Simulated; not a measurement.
Zr in space group P6/mmm (No. 191; Zr on 1b, Zr on 2c) under volume change, the unnamed program at the PBE+D3(BJ) level (PAW), shape and atoms relaxed at each volume.

```json
[
 {"V (Å³/atom)": "20.181", "E − E(relaxed) (meV/atom)": "65.3", "P (GPa)": "11.25"},
 {"V (Å³/atom)": "20.846", "E − E(relaxed) (meV/atom)": "27.6", "P (GPa)": "6.97"},
 {"V (Å³/atom)": "21.512", "E − E(relaxed) (meV/atom)": "6.6", "P (GPa)": "3.25"},
 {"V (Å³/atom)": "22.177", "E − E(relaxed) (meV/atom)": "0.0", "P (GPa)": "0.00"},
 {"V (Å³/atom)": "22.842", "E − E(relaxed) (meV/atom)": "6.0", "P (GPa)": "-2.84"},
 {"V (Å³/atom)": "23.508", "E − E(relaxed) (meV/atom)": "23.1", "P (GPa)": "-5.31"},
 {"V (Å³/atom)": "24.173", "E − E(relaxed) (meV/atom)": "49.7", "P (GPa)": "-7.48"}
]
```

**Question.** What does a third-order Birch–Murnaghan fit give for V₀, B₀ and B′?

**Answer.** V₀ = 22.18 Å³/atom, B₀ = 101 GPa, B′ = 3.5.

This is a known high-pressure phase of the composition, computed here at zero pressure and temperature. Symmetry was held in the PBE+D3(BJ) relaxation; whether a distortion lowers the energy is not shown. No spin polarisation was allowed. The pairwise dispersion correction was not fitted to metals.

Potentials: the later of the program's two PAW sets.
